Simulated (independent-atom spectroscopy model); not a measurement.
# Angle-resolved photoemission from 0.52 nm TiSi₂ on GaAs

Simulated: angle-resolved photoelectron peak ratio of a uniform film on a substrate, with effective attenuation lengths from TPP-2M inelastic mean free paths (nominal band gaps) corrected for elastic scattering by the single-scattering albedo, Dirac-Hartree-Slater cross sections, magic-angle geometry in the dipole approximation. Angles are from the surface normal. Film TiSi₂ (3.85 g/cm³) on GaAs (5.32 g/cm³), photon energy 5414.7 eV, peaks Ti 1s (film) and As 2p3/2 (substrate).

Attenuation lengths: 0.931 nm for the film peak in the film, 6.22 nm for the substrate peak in the film and 6.23 nm in the substrate.

The ratio is R = R∞·[1 − exp(−d/(L_f cos θ))]/exp(−d/(L_s cos θ)), with L_f and L_s the first two lengths and R∞ = 0.6395 the ratio of the bulk signals, which holds the third.

```
emission angle (°)  film/substrate ratio
                 0                 0.298
                10                 0.301
                20                 0.313
                30                 0.335
                40                 0.369
                45                 0.393
                50                 0.423
                55                 0.460
```
